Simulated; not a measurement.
Al$_{3}$BC$_{3}$:
```
Al3BC3
1.0
    5.90097     0.00000     0.00000
   -2.95048     5.11039     0.00000
    0.00000     0.00000    15.86180
Al B C
18 6 18
Direct
  0.00000   0.32055   0.62271
  0.67945   0.00000   0.12271
  0.67945   0.67945   0.62271
  0.00000   0.67945   0.12271
  0.32055   0.00000   0.62271
  0.32055   0.32055   0.12271
  0.34680   0.34680   0.37770
  0.00000   0.34680   0.87770
  0.65320   0.00000   0.37770
  0.65320   0.65320   0.87770
  0.00000   0.65320   0.37770
  0.34680   0.00000   0.87770
  0.66667   0.33333   0.23902
  0.33333   0.66667   0.73902
  0.33333   0.66667   0.23902
  0.66667   0.33333   0.73902
  0.00000   0.00000   0.76622
  0.00000   0.00000   0.26622
  0.00000   0.00000   0.99046
  0.00000   0.00000   0.49046
  0.33333   0.66667   0.00615
  0.66667   0.33333   0.50615
  0.66667   0.33333   0.00615
  0.33333   0.66667   0.50615
  0.00000   0.00000   0.90028
  0.00000   0.00000   0.40028
  0.33333   0.66667   0.09702
  0.66667   0.33333   0.59702
  0.66667   0.33333   0.09702
  0.33333   0.66667   0.59702
  0.66693   0.66693   0.75014
  0.00000   0.66693   0.25014
  0.33307   0.00000   0.75014
  0.33307   0.33307   0.25014
  0.00000   0.33307   0.75014
  0.66693   0.00000   0.25014
  0.00000   0.00000   0.08143
  0.00000   0.00000   0.58143
  0.33333   0.66667   0.91538
  0.66667   0.33333   0.41538
  0.66667   0.33333   0.91538
  0.33333   0.66667   0.41538
```

Tensor components refer to the Cartesian frame of this cell.

Question: Give the proper piezoelectric stress tensor with relaxed ions from plane-wave PAW PBEsol.

Answer: In C/m², rows x, y, z, Voigt columns; mesh uncertainty up to 0.00.
```
 0.00   0.00   0.00   0.00   0.02   0.00
 0.00   0.00   0.00   0.02   0.00   0.00
 0.04   0.04  -0.31   0.00   0.00   0.00
```

The elastic tensor of the same run (GPa):

```json
[
 {"": "1", "1": "284", "2": "111", "3": "60.6", "4": "0.0", "5": "0.0", "6": "0.0"},
 {"": "2", "1": "111", "2": "284", "3": "60.6", "4": "0.0", "5": "0.0", "6": "0.0"},
 {"": "3", "1": "60.6", "2": "60.6", "3": "356", "4": "0.0", "5": "0.0", "6": "0.0"},
 {"": "4", "1": "0.0", "2": "0.0", "3": "0.0", "4": "18.7", "5": "0.0", "6": "0.0"},
 {"": "5", "1": "0.0", "2": "0.0", "3": "0.0", "4": "0.0", "5": "18.7", "6": "0.0"},
 {"": "6", "1": "0.0", "2": "0.0", "3": "0.0", "4": "0.0", "5": "0.0", "6": "86.7"}
]
```

Question: Convert to strain constants d = e·S.

Answer: In pC/N:
```
 0.0   0.0   0.0   0.0   1.0   0.0
 0.0   0.0   0.0   1.0   0.0   0.0
 0.2   0.2  -1.0   0.0   0.0   0.0
```

Space group P6_3cm. The first step of the workflow began from a Materials Project structure, measured or hypothetical; the Crystallography Open Database copy checked does not list it. Its standing as an ambient phase is unchecked. Symmetry was held in the PBEsol relaxation; whether a distortion lowers the energy is not shown. Signs of piezoelectric constants follow the polarity of the cell as given.

Potentials: the earlier of the program's two PAW sets. The files were generated under PBE; for other functionals the program regenerates the frozen cores, and for LDA and PBEsol the local potential too.
